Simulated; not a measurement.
Question: Each is relaxed and computed with an electronic-structure code at the r²SCAN level (PAW). Which is the only metal?
A. SiCO4, I-4 (Si on 2a, C on 2c, O on 8g)
B. SiGeC2, P-4m2 (Si on 1a, C on 2g, Ge on 1c)
C. SiC, 4H polytype
D. WC, CsCl type

Answer: D, WC, CsCl type. WC: metal; SiC: gap 2.60 eV (indirect); SiCO4: gap 7.90 eV (indirect); SiGeC2: gap 1.80 eV (indirect). Constructed cells (a structure type filled with these elements, in neither database checked): WC, CsCl type. Typed or built starts, not in the databases checked: SiCO4, I-4 (Si on 2a, C on 2c, O on 8g); SiGeC2, P-4m2 (Si on 1a, C on 2g, Ge on 1c). Not the usual ambient phase: WC, CsCl type. All cells were relaxed under the symmetry of their starts (and spin orders); stability against distortions was not tested throughout. Rows with no word on spin ran without spin polarisation. Scalar-relativistic: spin–orbit coupling is off unless named, which matters more the heavier the elements.

Potentials: the earlier of the program's two PAW sets. The files were generated under PBE; for other functionals the program regenerates the frozen cores, and for LDA and PBEsol the local potential too.
